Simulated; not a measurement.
Input file for the unnamed code:

Unnamed-code input:
```yaml
crystal:
  lattice:
    - [3.3148703365, 0.0, 0.0]
    - [-1.6574351683, 2.8707619217, 0.0]
    - [0.0, 0.0, 5.442238912]
  atoms:
    - { symbol: Ti, position: [0.0, 0.0, 0.0] }
    - { symbol: S, position: [0.3333333333, 0.6666666667, 0.2611214203] }
    - { symbol: S, position: [0.6666666667, 0.3333333333, 0.7388785797] }
kpoints:
  mp_grid: { grid: [14, 14, 8] }
  band_path:
    path:
      - [[0.0, 0.0, 0.0], [0.5, 0.0, 0.0], [0.3333333333, 0.3333333333, 0.0], [0.0, 0.0, 0.0], [0.0, 0.0, 0.5], [0.5, 0.0, 0.5], [0.3333333333, 0.3333333333, 0.5], [0.0, 0.0, 0.5]]  # Γ-M-K-Γ-A-L-H-A
      - [[0.5, 0.0, 0.5], [0.5, 0.0, 0.0]]  # L-M
      - [[0.3333333333, 0.3333333333, 0.5], [0.3333333333, 0.3333333333, 0.0]]  # H-K
    npoints: 12
basis: { xc_grid: 2 }
hamiltonian:
  xc: lda
  pseudopotentials: { kind: paw }
scf:
  n_extra_bands: 8
  convergence: { dr2_threshold: 0.0000000001 }
  occupations: { method: gaussian, width: 0.05 }
checkpoint: { write: metal.run }
output:
  forces: true
  stress: true
  eigenvalues: true
  cutoff_correction: 700 eV
  dos:
    e_range: [-15.0, 12.0]
    de: 0.05
    nscf_kmesh: { grid: [22, 22, 12] }
    projected: { site_lists: { cell: [S, Ti] } }
```

Output (shortened):

```
Pseudopotentials: kind: paw
Pseudopotential: Ti, paw, valence charge 12
Pseudopotential: S, paw, valence charge 6
Functional definition: SPW92
Crystal: 3 atoms, lattice volume = 51.789 Å³
Basis set: ecut = 420 eV, 1015 PW (Γ), exchange–correlation on 48×48×80 points (8 copies of the dense FFT grid, shifted against one another)
Bands: 20, of which v1, the nominal top of the filled ones, is band 12 counted from 1 (11 counted from 0)
Symmetry: 12 space group operations
Space group: P-3m1 (ITA 164), of the structure as read, at distance tolerance 3.7e-5 Å
k-points: 168 of 1568
PAW frozen core: Ti, regenerated for the run's functional, and the local potential with it
PAW frozen core: S, regenerated for the run's functional, and the local potential with it
Initial wavefunctions: pseudopotential atomic-orbital guess
Eigensolver: davidson
Functional: x = slater, c = lda
SCF iter   1: F=—  HF=-4193.499863 eV  |F-HF|=—  |Δ(HF+E_count)|=         —  Δρ=6.65e-3  dr2=2.73e-2  ethr=1.77e-3  ⟨swp⟩=5.0  Hψ=17218  notcnv=0  defer=4
all-band conjugate gradients solve this SCF's bands
preconditioner: auto → Kerker (q_TF=auto, 2.400 Å⁻¹)
SCF iter   2: F=—  HF=-4193.497244 eV  |F-HF|=—  |Δ(HF+E_count)|=   2.62e-3  Δρ=4.41e-3  dr2=1.39e-2  ethr=1.14e-4  ⟨swp⟩=1.0  Hψ=4710  notcnv=0  defer=168
SCF iter   3: F=—  HF=-4193.495358 eV  |F-HF|=—  |Δ(HF+E_count)|=   1.89e-3  Δρ=4.82e-4  dr2=1.07e-4  ethr=5.81e-5  ⟨swp⟩=1.0  Hψ=2876  notcnv=0  defer=168
SCF iter   4: F=—  HF=-4193.495342 eV  |F-HF|=—  |Δ(HF+E_count)|=   1.62e-5  Δρ=1.44e-4  dr2=1.70e-5  ethr=4.46e-7  ⟨swp⟩=2.0  Hψ=4106  notcnv=0  defer=168
SCF iter   5: F=—  HF=-4193.495338 eV  |F-HF|=—  |Δ(HF+E_count)|=   4.09e-6  Δρ=4.13e-5  dr2=3.34e-6  ethr=7.08e-8  ⟨swp⟩=2.4  Hψ=4036  notcnv=0  defer=168
SCF iter   6: F=—  HF=-4193.495339 eV  |F-HF|=—  |Δ(HF+E_count)|=   1.49e-6  Δρ=1.07e-5  dr2=2.49e-7  ethr=1.39e-8  ⟨swp⟩=1.8  Hψ=3636  notcnv=0  defer=168
SCF iter   7: F=—  HF=-4193.495339 eV  |F-HF|=—  |Δ(HF+E_count)|=   5.00e-7  Δρ=2.29e-6  dr2=5.01e-9  ethr=1.04e-9  ⟨swp⟩=2.0  Hψ=3821  notcnv=0  defer=168
SCF iter   8: F=—  HF=-4193.495339 eV  |F-HF|=—  |Δ(HF+E_count)|=  1.54e-10  Δρ=5.35e-7  dr2=2.15e-10  ethr=2.09e-11  ⟨swp⟩=2.3  Hψ=3887  notcnv=0  defer=168
SCF iter   9: F=-4193.495339 eV  HF=-4193.495339 eV  |F-HF|=7.28e-12  |Δ(HF+E_count)|=  1.82e-12  Δρ=1.54e-7  dr2=1.73e-11  ethr=1.00e-12  ⟨swp⟩=8.1  Hψ=13864  notcnv=0
SCF 1 converged in 9 iterations: F = -4193.495339 eV  dr2 = 1.73e-11
NSCF: frozen V_eff on 111 k-points
NSCF: frozen V_eff on 564 k-points
SCF converged after 9 iterations
Free energy (F): -4193.495339 eV
Harris-Foulkes:  -4193.495339 eV  (|F-HF|=7.28e-12)
Internal energy: -4193.494840 eV  (E = F + TS)
E sigma→0 (E₀):  -4193.495089 eV
Entropy (-TS):   -0.000499 eV (-0.166 meV/atom)
Estimated correction to a cutoff of 700 eV: -0.002968 eV
Fermi energy:    8.994070 eV
--- Per-component energies (eV) ---
  E_band       = -183.802224
  E_kinetic    = 489.186878
  E_local      = -1441.773742  (includes V_loc(G=0)·N_el)
  E_nonlocal   = 69.054345
  E_hartree    = 590.297742
  E_xc         = -291.222990
  E_vxc        = -299.747420  (∫ρ·V_xc dr)
  E_paw        = -2135.661532  (= ΣΔE_a)
  E_vpaw       = -181.117774  (= ΣTr[D̂ρ^β])
  E_aug_tail   = 0.000114  (compensation charges beyond the density's cutoff)
  E_ewald      = -1474.007999
  E_core_change = 0.632345  (= ΣΔE_core)
  E_smearing   = -0.000499  (= −TS)
  E_closure    = 0.000000  (closes the sum)
  Σ components = -4193.495339   (vs F -4193.495339, Δ=0.00e0)
  [band-id]    e_kinetic+e_local+e_nonlocal+2·e_hartree+e_vxc+e_vpaw+e_augmentation_tail = -183.802115   (vs E_band -183.802224, Δ=1.09e-4)
--- Forces (eV/Å), atoms counted from 1 ---
  atom   1  Ti     0.00000000     0.00000000     0.00000000
  atom   2  S      0.00000000     0.00000000    -0.00178375
  atom   3  S      0.00000000     0.00000000     0.00178375
  max |Σ_I F_I| component: 4.63e-18 eV/Å
--- Stress (GPa, compression-positive) ---
        0.000911       0.000000       0.000000
        0.000000       0.000911       0.000000
        0.000000       0.000000       0.041185
  P = ⅓ Tr σ = 0.0143 GPa (0.143 kbar)
  The stress holds the Pulay correction. Without it, at fixed plane waves, as pw.x and ABINIT print it: P = -0.0125 GPa
  The stress includes an estimate of the error left by incomplete SCF convergence (largest component -0.0001 GPa).
--- Band table (eV; the first three rows and the last of 168) ---
  k-point 0: bands = ["-47.7692", "-24.3444", "-24.2770", "-24.2770", "-5.1976", "-3.1029", "3.0475", "6.2076", "6.2076", "9.2954", "9.2954", "9.3013", "9.5562", "9.5562", "9.8351", "12.6194", "12.6194", "15.0006", "16.4562", "18.6047"]
  k-point 1: bands = ["-47.7692", "-24.3444", "-24.2770", "-24.2770", "-5.1429", "-3.2162", "3.2467", "6.2179", "6.2179", "8.7213", "9.2471", "9.2471", "9.5529", "9.5529", "10.1814", "12.6944", "12.6944", "15.0725", "16.6853", "18.6293"]
  k-point 2: bands = ["-47.7692", "-24.3446", "-24.2770", "-24.2770", "-4.9841", "-3.5072", "3.7919", "6.2437", "6.2437", "7.7852", "9.1379", "9.1379", "9.5416", "9.5416", "10.4909", "12.8755", "12.8755", "15.2907", "17.2008", "18.6756"]
  k-point 167: bands = ["-47.7476", "-24.4201", "-24.3911", "-24.3010", "-2.9943", "-2.8810", "4.0931", "4.2098", "5.2071", "5.5816", "6.7030", "6.8716", "10.2041", "10.6121", "10.6147", "12.8775", "13.3567", "16.5385", "17.0189", "17.6601"]
  band table: 20 of 20 bands, residual norms ≤ 1.0e-3 eV
```

Cost: around 27 core-seconds (rough) on shared cores.

The LDA relaxation kept the symmetry of its start; phonons on a 3×3×2 q-mesh, which does not include M or L, show no instability. No spin polarisation was allowed. A crystal of weakly bound layers computed without a dispersion correction: the cell and the soft elastic constants depend strongly on that.

Potentials: the later of the program's two PAW sets.

The unnamed code is a plane-wave DFT program.
